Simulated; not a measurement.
Rh (diamond, Fd-3m), a = b = c = 5.433 Å, α = β = γ = 90.00°; the cell used has 2 atoms.

Relaxed with PBEsol.

### Question
Which orbitals make up the states near the Fermi level at the PBEsol level (PAW)?

### Answer
Within 0.5 eV of the Fermi level: Rh 4d 89 %, Rh 5s 8 %. Projections are on Löwdin-orthogonalised atomic valence shells; empty p or d shells of many metals are not among them.

### Question
Tabulate the density of states.

### Answer
States/eV per cell of 2 atoms, in 0.25 eV bins, energy from the Fermi level.

```tsv
E (eV)	total	Rh 4d	Rh 5s	Rh 4p
-6.10	0.00	0.00	0.00	0.00
-5.85	0.05	0.00	0.04	0.00
-5.60	0.13	0.00	0.12	0.00
-5.35	0.59	0.40	0.18	0.00
-5.10	6.10	5.80	0.27	0.01
-4.85	5.66	5.17	0.45	0.02
-4.60	3.64	3.25	0.36	0.01
-4.35	3.84	3.75	0.07	0.01
-4.10	6.29	5.95	0.28	0.02
-3.85	5.25	4.57	0.62	0.02
-3.60	5.27	4.26	0.94	0.02
-3.35	4.59	3.96	0.57	0.02
-3.10	3.00	2.71	0.25	0.02
-2.85	2.57	2.25	0.28	0.02
-2.60	2.61	2.27	0.29	0.02
-2.35	2.94	2.56	0.31	0.02
-2.10	2.59	2.35	0.18	0.02
-1.85	2.12	1.93	0.13	0.01
-1.60	2.75	2.55	0.12	0.01
-1.35	2.83	2.63	0.12	0.01
-1.10	2.19	2.07	0.07	0.01
-0.85	1.19	1.08	0.08	0.01
-0.60	1.30	1.02	0.23	0.01
-0.35	1.89	1.53	0.29	0.01
-0.10	2.92	2.56	0.26	0.01
0.15	3.38	3.05	0.23	0.01
0.40	4.47	4.19	0.18	0.01
0.65	4.89	4.57	0.24	0.01
0.90	1.01	0.68	0.26	0.00
1.15	0.55	0.26	0.23	0.00
1.40	0.42	0.15	0.20	0.00
1.65	0.34	0.10	0.18	0.00
1.90	0.73	0.26	0.41	0.00
2.15	0.91	0.27	0.53	0.01
2.40	0.69	0.17	0.41	0.00
2.65	0.75	0.16	0.46	0.00
2.90	0.60	0.11	0.36	0.00
3.15	0.56	0.09	0.31	0.00
3.40	0.66	0.09	0.30	0.00
3.65	0.69	0.08	0.28	0.00
3.90	0.70	0.07	0.27	0.00
4.15	0.70	0.06	0.24	0.00
4.40	0.76	0.05	0.23	0.00
4.65	0.79	0.05	0.21	0.00
```

The start of the workflow was typed in or built on a structure type; neither database checked (COD, Materials Project) lists it. It is not the phase usual at ambient conditions (space group No. 225). The PBEsol relaxation kept the symmetry of its start. At this level the phase is mechanically unstable. The workflow began spin-polarised and lost its moments. Spin–orbit coupling is left out wherever it is not named.

Potentials: the earlier of the program's two PAW sets. The files were generated under PBE; for other functionals the program regenerates the frozen cores, and for LDA and PBEsol the local potential too.
